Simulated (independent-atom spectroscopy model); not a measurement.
Simulated microprobe data: single-scattering Monte Carlo (8000 tracks, Dirac elastic cross sections, Joy-Luo stopping), k-ratios against notional pure-element standards, absorption on the way out, no fluorescence or Coster-Kronig feeding. H to Be give no line.

Q: At 10 keV and take-off angle 52.5° a compound of density 2.336 g/cm³ gives the k-ratios K Kα 0.213, Mg Kα 0.137, Cl Kα 0.611. It holds only these elements. What is its simplest formula?

A: The composition follows by iterating the matrix correction: KMgCl₃, with mass fractions K 23.0 %, Mg 14.3 %, Cl 62.7 %. The matrix corrections, mass fraction over k-ratio, are K 1.08, Mg 1.05, Cl 1.03; the escaping fractions of the generated X-rays are K 0.93, Mg 0.84, Cl 0.97.

Run: 0.48 s of CPU time on 1 thread of Intel(R) Xeon(R) Processor @ 2.60GHz (shared host), peak memory 0.87 GiB. The time includes the standards where they had not yet been cached.
